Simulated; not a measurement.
Input file for the unnamed code:

Unnamed-code input:
```yaml
crystal:
  lattice:
    - [3.9257344277, 0.0, 0.0]
    - [0.0, 5.788117563, 0.0]
    - [0.0, 0.0, 4.2463581829]
  atoms:
    - { symbol: Ge, position: [0.0, 0.2342894006, 0.579654911] }
    - { symbol: Ge, position: [0.5, 0.7657105994, 0.079654911] }
    - { symbol: Se, position: [0.0, 0.7603973693, 0.670345089] }
    - { symbol: Se, position: [0.5, 0.2396026307, 0.170345089] }
kpoints:
  mp_grid: { grid: [7, 5, 7] }
basis: { xc_grid: 2 }
hamiltonian:
  xc: pbe
  dispersion: d3bj
  pseudopotentials: { paw: { folder: ./paw }, kind: paw }
scf:
  occupations: { method: gaussian, width: 0.01 }
relax:
  f_tol: 0.01
  max_steps: 60
  cell: { stress_tol: 0.008 }
output: { eigenvalues: true }
```

Output (shortened):

```
Relaxation: its limit of steps is 60 (relax.max_steps)
Pseudopotentials: kind: paw
Pseudopotential: Ge, paw, valence charge 14
Pseudopotential: Se, paw, valence charge 16
Functional definition: PBE
Crystal: 4 atoms, lattice volume = 96.488 Å³
Basis set: ecut = 420 eV, 1889 PW (Γ), exchange–correlation on 54×80×60 points (8 copies of the dense FFT grid, shifted against one another)
Bands: 36, of which v1, the nominal top of the filled ones, is band 30 counted from 1 (29 counted from 0)
Symmetry: 4 space group operations
Space group: Pmn21 (ITA 31), of the structure as read, at distance tolerance 4.6e-5 Å
k-points: 48 of 245 (time reversal used)
Initial density: superposition of atomic densities (chi_scale 0.1, normalization cell, long waves kept (reshape's long-wave potential 0.00 eV rms))
Initial wavefunctions: pseudopotential atomic-orbital guess
Eigensolver: davidson
Functional: x = pbe(κ = 0.804, μ = 0.2195149727645171), c = pbe(β = 0.06672455060314922)
all-band conjugate gradients solve this SCF's bands
WARN: dispersion: an atom stands within reach of a switch of its C6 between two reference coordination numbers of its element …
SCF 1 converged in 9 iterations: F = -19530.452031 eV  dr2 = 1.33e-8
relax step   1: F+E_penalty+E_count = -19530.45203136 eV  Δ(F+E_penalty+E_count) = +0.000e0 eV  max|allowed force component| = 7.131e-3 eV/Å  Δτ_max = 0.0000 Å  P = +0.014 GPa  Ω = 96.488 Å³  (9 SCF iters, dr2 threshold 1.00e-7 eV, accepted)
density extrapolation: transplant  |δρ|_rms = 2.385e-2 e/Å³  SAD shift = 5.808e-2 e/Å³
Crystal: 4 atoms, lattice volume = 96.512 Å³
Basis set: ecut = 420 eV, 1897 PW (Γ), exchange–correlation on 54×80×60 points (8 copies of the dense FFT grid, shifted against one another)
Initial density: handed on by an earlier stage of this run
Initial wavefunctions: those handed on with the density
WARN: dispersion: an atom stands within reach of a switch of its C6 between two reference coordination numbers of its element …
SCF 2 converged in 5 iterations: F = -19530.452137 eV  dr2 = 3.25e-8
relax step   2: F+E_penalty+E_count = -19530.45213740 eV  Δ(F+E_penalty+E_count) = -1.060e-4 eV  max|allowed force component| = 1.733e-2 eV/Å  Δτ_max = 0.0070 Å  P = +0.079 GPa  Ω = 96.512 Å³  energy of the carried Pulay correction = -4.218e-6 eV  (5 SCF …
density extrapolation: transplant  |δρ|_rms = 2.384e-2 e/Å³  SAD shift = 3.259e-2 e/Å³
Crystal: 4 atoms, lattice volume = 96.550 Å³
WARN: dispersion: an atom stands within reach of a switch of its C6 between two reference coordination numbers of its element …
SCF 3 converged in 4 iterations: F = -19530.452637 eV  dr2 = 2.12e-7
relax step   3: F+E_penalty+E_count = -19530.45263737 eV  Δ(F+E_penalty+E_count) = -5.000e-4 eV  max|allowed force component| = 7.127e-3 eV/Å  Δτ_max = 0.0040 Å  P = -0.005 GPa  Ω = 96.550 Å³  energy of the carried Pulay correction = -7.681e-6 eV  (4 SCF …
density extrapolation: transplant  |δρ|_rms = 2.384e-2 e/Å³  SAD shift = 5.100e-3 e/Å³
Crystal: 4 atoms, lattice volume = 96.511 Å³
WARN: dispersion: an atom stands within reach of a switch of its C6 between two reference coordination numbers of its element …
SCF 4 converged in 5 iterations: F = -19530.452652 eV  dr2 = 2.81e-10
relax step   4: F+E_penalty+E_count = -19530.45265220 eV  Δ(F+E_penalty+E_count) = -1.483e-5 eV  max|allowed force component| = 3.675e-3 eV/Å  Δτ_max = 0.0006 Å  P = +0.029 GPa  Ω = 96.511 Å³  energy of the carried Pulay correction = -3.489e-6 eV  (5 SCF …
density extrapolation: transplant  |δρ|_rms = 2.384e-2 e/Å³  SAD shift = 6.100e-3 e/Å³
Crystal: 4 atoms, lattice volume = 96.537 Å³
WARN: dispersion: an atom stands within reach of a switch of its C6 between two reference coordination numbers of its element …
SCF 5 converged in 5 iterations: F = -19530.452663 eV  dr2 = 5.45e-10
relax step   5: F+E_penalty+E_count = -19530.45266324 eV  Δ(F+E_penalty+E_count) = -1.105e-5 eV  max|allowed force component| = 3.908e-3 eV/Å  Δτ_max = 0.0007 Å  P = +0.007 GPa  Ω = 96.537 Å³  energy of the carried Pulay correction = -6.323e-6 eV  (5 SCF …
density extrapolation: transplant  |δρ|_rms = 2.383e-2 e/Å³  SAD shift = 4.846e-2 e/Å³
Crystal: 4 atoms, lattice volume = 96.596 Å³
WARN: dispersion: an atom stands within reach of a switch of its C6 between two reference coordination numbers of its element …
SCF 6 converged in 6 iterations: F = -19530.452717 eV  dr2 = 8.06e-10
relax step   6: F+E_penalty+E_count = -19530.45271729 eV  Δ(F+E_penalty+E_count) = -5.404e-5 eV  max|allowed force component| = 1.885e-3 eV/Å  Δτ_max = 0.0069 Å  P = -0.003 GPa  Ω = 96.596 Å³  energy of the carried Pulay correction = -1.256e-5 eV  (6 SCF …
density extrapolation: transplant  |δρ|_rms = 2.384e-2 e/Å³  SAD shift = 1.741e-2 e/Å³
Crystal: 4 atoms, lattice volume = 96.619 Å³
WARN: dispersion: an atom stands within reach of a switch of its C6 between two reference coordination numbers of its element …
SCF 7 converged in 7 iterations: F = -19530.452722 eV  dr2 = 4.81e-11
relax step   7: F+E_penalty+E_count = -19530.45272246 eV  Δ(F+E_penalty+E_count) = -5.175e-6 eV  max|allowed force component| = 4.416e-4 eV/Å  Δτ_max = 0.0027 Å  P =  0.000 GPa  Ω = 96.619 Å³  energy of the carried Pulay correction = -1.501e-5 eV  (7 SCF …
Crystal: 4 atoms, lattice volume = 96.619 Å³
Initial wavefunctions: pseudopotential atomic-orbital guess (no wavefunctions were taken with the density)
WARN: dispersion: an atom stands within reach of a switch of its C6 between two reference coordination numbers of its element …
SCF 8 converged in 6 iterations: F = -19530.452736 eV  dr2 = 4.20e-13
relax step   8: F+E_penalty+E_count = -19530.45273642 eV  Δ(F+E_penalty+E_count) = -1.396e-5 eV  max|allowed force component| = 4.394e-4 eV/Å  Δτ_max = 0.0000 Å  P =  0.000 GPa  Ω = 96.619 Å³  stress off target by 8.01e-4 GPa  SCF on the basis re-selected at …
dispersion: the relaxed geometry stands within reach of a switch of an atom's C6, across which e_disp changes (each atom's share, over what another start of …
SCF converged after 6 iterations
Stability not checked: this state was not tested for a lower state beside it, because too few of the mixer's solves of this state at the end of the SCF gave a …
Free energy (F): -19530.452736 eV
Harris-Foulkes:  -19530.452736 eV  (|F-HF|=3.64e-12)
Internal energy: -19530.452736 eV  (E = F + TS)
E sigma→0 (E₀):  -19530.452736 eV
Fermi energy:    8.222661 eV
--- Per-component energies (eV) ---
  E_band       = -1088.294753
  E_kinetic    = 401.061706
  E_local      = -9540.172249  (includes V_loc(G=0)·N_el)
  E_nonlocal   = -284.595338
  E_hartree    = 4789.718978
  E_xc         = -313.669470
  E_vxc        = -310.318395  (∫ρ·V_xc dr)
  E_paw        = -8272.387607  (= ΣΔE_a)
  E_vpaw       = -933.707737  (= ΣTr[D̂ρ^β])
  E_aug_tail   = -0.000710  (compensation charges beyond the density's cutoff)
  E_ewald      = -6309.032260
  E_disp       = -1.375787  (pairwise vdW)
  E_smearing   =  0.000000  (= −TS)
  E_closure    = 0.000000  (closes the sum)
  Σ components = -19530.452736   (vs F -19530.452736, Δ=0.00e0)
--- Forces (eV/Å), atoms counted from 1 ---
  atom   1  Ge     0.00000000    -0.00008821     0.00003134
  atom   2  Ge     0.00000000     0.00008821     0.00003134
  atom   3  Se     0.00000000     0.00043938    -0.00003119
  atom   4  Se     0.00000000    -0.00043938    -0.00003119
  max |Σ_I F_I| component: 2.97e-7 eV/Å
--- Stress (GPa, compression-positive) ---
       -0.000801       0.000000       0.000000
        0.000000      -0.000194       0.000000
        0.000000       0.000000       0.000033
  P = ⅓ Tr σ = -0.0003 GPa (-0.003 kbar)
  The stress holds the Pulay correction. Without it, at fixed plane waves, as pw.x and ABINIT print it: P = -0.0176 GPa
  The stress includes an estimate of the error left by incomplete SCF convergence (largest component 0.0000 GPa).
--- Band table (eV; the first three rows and the last of 48) ---
  k-point 0: bands = ["-39.7828", "-39.7828", "-39.7824", "-39.7823", "-39.7710", "-39.7708", "-39.7648", "-39.7646", "-39.7622", "-39.7619", "-16.8091", "-16.8016", "-16.7975", "-16.7950", "-16.7897", "-16.7849", "-16.7846", "-16.7845", "-16.7817", …
  k-point 1: bands = ["-39.7828", "-39.7828", "-39.7824", "-39.7823", "-39.7710", "-39.7709", "-39.7647", "-39.7646", "-39.7622", "-39.7620", "-16.8086", "-16.8018", "-16.7974", "-16.7952", "-16.7894", "-16.7851", "-16.7849", "-16.7846", "-16.7813", …
  k-point 2: bands = ["-39.7828", "-39.7828", "-39.7824", "-39.7823", "-39.7710", "-39.7709", "-39.7647", "-39.7646", "-39.7622", "-39.7620", "-16.8074", "-16.8027", "-16.7971", "-16.7957", "-16.7885", "-16.7855", "-16.7854", "-16.7851", "-16.7801", …
  k-point 47: bands = ["-39.7829", "-39.7829", "-39.7820", "-39.7820", "-39.7710", "-39.7710", "-39.7646", "-39.7646", "-39.7621", "-39.7620", "-16.8013", "-16.8010", "-16.7992", "-16.7991", "-16.7896", "-16.7896", "-16.7861", "-16.7860", "-16.7755", …
  band table: 36 of 36 bands, residual norms ≤ 1.0e-3 eV
--- Relaxed structure (7 steps of the walk, 7 accepted, 1 SCFs on fresh bases) ---
  F+E_penalty+E_count = -19530.45273642 eV   max|allowed force component| = 4.394e-4 eV/Å   (the final SCF, on the basis selected at the relaxed cell)
to start a new deck from the relaxed geometry:
  cell:  # Å, volume = 96.6187 Å³
    - [3.931587278237752, 0.0, 0.0]
    - [0.0, 5.770661655114999, 0.0]
    - [0.0, 0.0, 4.258607585619671]
  atoms:
    - { symbol: Ge, position: [0.0, 0.23277098909090757, 0.5795987320993412] }
    - { symbol: Ge, position: [0.5, 0.7672290109090925, 0.07959873209934114] }
    - { symbol: Se, position: [0.0, 0.7611315298039839, 0.6704012679006589] }
    - { symbol: Se, position: [0.5, 0.238868470196016, 0.17040126790065885] }
```

Cost: around 90 core-seconds (rough) on shared cores.

Space group Pmn2_1. The start of the workflow was typed in or built on a structure type; neither database checked (COD, Materials Project) lists it. It is not the phase usual at ambient conditions (space group No. 62). The cell was relaxed with PBE+D3(BJ) under the symmetry of its start; whether a distortion lowers the energy is not shown. Scalar-relativistic: spin–orbit coupling is off unless named, which matters more the heavier the elements.

Potentials: the earlier of the program's two PAW sets.

The unnamed code is a plane-wave DFT program.
